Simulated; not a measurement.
FeSi2 in space group P6/mmm (No. 191; Fe on 1a, Si on 2d) at seven volumes, plane-wave PAW PBE, shape and atoms relaxed at each. One row is withheld.

```
V (Å³/atom)  P (GPa)
-----------  -------
11.881         14.54
12.273          8.75
12.665          3.96
13.056          0.00
13.448         -3.27
13.840         -6.14
14.232             ?
```

Question: Fit a third-order Birch–Murnaghan equation to the shown pressures and predict the withheld one.

Answer: P = (3/2)B₀(x^(7/2) − x^(5/2))[1 + (3/4)(B′ − 4)(x − 1)] with x = (V₀/V)^(2/3). Least squares on the six rows gives V₀ = 13.056 Å³/atom, B₀ = 121 GPa, B′ = 5.07. At V = 14.232, x = 0.9441 and P = -8.39 GPa. The run itself gave -8.62 GPa.

The cell is a constructed one: a structure type filled with these elements; neither database checked (COD, Materials Project) lists it. COD files the formula under space group No. 64, 123, so this cell is another polymorph or a model. Whether it is the stable phase at ambient conditions was not checked. The cell was relaxed with PBE under the symmetry of its start; its stability against distortions is not shown here. The final state is ferromagnetic, chosen from 5 collinear starts compared on coarse meshes (ties went to the first, and starts can fall back to one state), not a proven ground state.

Potentials: the later of the program's two PAW sets.
